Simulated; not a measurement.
A starting guess for ScPd$_{3}$N:

```
CELL_PARAMETERS angstrom
      4.02720     0.00000     0.00000
      0.00000     4.02720     0.00000
      0.00000     0.00000     4.02720
ATOMIC_POSITIONS crystal
  Sc 0.00000 0.00000 0.00000
  Pd 0.00000 0.50000 0.50000
  Pd 0.50000 0.00000 0.50000
  Pd 0.50000 0.50000 0.00000
  N  0.50000 0.50000 0.50000
```

Q: What pressure does plane-wave PAW r²SCAN find here?

A: 24.7 GPa.

Q: Cell and atoms are relaxed under the start's symmetry. What changes?

A: The volume grows by 11.6 % and the energy changes by -105 meV/atom; space group Pm-3m. Structure at the end of this first relaxation, on a coarse k-mesh:
```
CELL_PARAMETERS angstrom
      4.17693     0.00000     0.00000
      0.00000     4.17693     0.00000
      0.00000     0.00000     4.17693
ATOMIC_POSITIONS crystal
  Sc 0.00000 0.00000 0.00000
  Pd 0.00000 0.50000 0.50000
  Pd 0.50000 0.00000 0.50000
  Pd 0.50000 0.50000 0.00000
  N  0.50000 0.50000 0.50000
```

The start of the workflow was typed in or built on a structure type; neither database checked (COD, Materials Project) lists it. Its standing as an ambient phase is unchecked. The r²SCAN relaxation kept the symmetry of its start; whether a distortion lowers the energy is not shown. No spin polarisation was allowed.

Potentials: the later of the program's two PAW sets.
